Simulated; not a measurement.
# TaTe: computed property card

TaTe:
```
CELL_PARAMETERS angstrom
      3.40456     0.00000     0.00000
      0.00000     3.40456     0.00000
      0.00000     0.00000     3.40456
ATOMIC_POSITIONS crystal
  Ta 0.00000 0.00000 0.00000
  Te 0.50000 0.50000 0.50000
```

Space group Pm-3m (No. 221), CsCl type; conventional cell a = b = c = 3.4046 Å, α = β = γ = 90.00°.

Method: the unnamed program at the r²SCAN level (PAW). Structure relaxed to zero pressure with the same functional. Other levels are named where they apply.

### Cell and energy

| Item | Result |
|---|---|
| Volume per atom | 19.73 Å³ |
| Density | 12.98 g/cm³ |
| Formation energy from the elements (no fitted shifts) | 0.22 eV/atom |

### Electronic structure

| Quantity | Value |
|---|---|
| Electronic character | metallic (no gap) |
| Density of states at the Fermi level | 1.1 states/eV per atom (mean over ±0.08 eV) |
| Gap with spin–orbit coupling | none (metallic) |

### Mechanics

| Property | Result |
|---|---|
| Bulk modulus (Birch–Murnaghan fit) | 153 GPa |
| Pressure derivative B′ | 4.7 |
| Elastic constants (relaxed ions, GPa) | C11 = 264, C12 = 98.6, C44 = 102 |
| Mechanical stability | stable (all eigenvalues of C positive) |
| Hill bulk and shear moduli | 154 and 93.7 GPa |
| Young's modulus | 234 GPa |
| Poisson's ratio | 0.25 |
| Debye temperature from the elastic constants | 328 K |

### Charges

| Item | Value |
|---|---|
| Bader charges | Ta +0.89, Te -0.89 e |

The start of the workflow was typed in or built on a structure type; neither database checked (COD, Materials Project) lists it. It is a hypothetical cell. Symmetry was held in the r²SCAN relaxation; whether a distortion lowers the energy is not shown. No spin polarisation was allowed. Its formation energy is positive, so at this level it is unstable against decomposition into the elements and could be metastable at best. With an odd number of electrons in the cell and no spin polarisation, the count alone makes it a metal. As this level gives no gap, shear constants depend on the k-mesh and smearing (Fermi–Dirac, 0.1 eV here). On the denser mesh and wider smearing of the elastic run this cell carries a stress of 0.4 GPa. The references are the lowest solids computed at this level, not always the standard phases. Spin–orbit coupling is left out wherever it is not named.

Potentials: the earlier of the program's two PAW sets. The files were generated under PBE; for other functionals the program regenerates the frozen cores, and for LDA and PBEsol the local potential too.
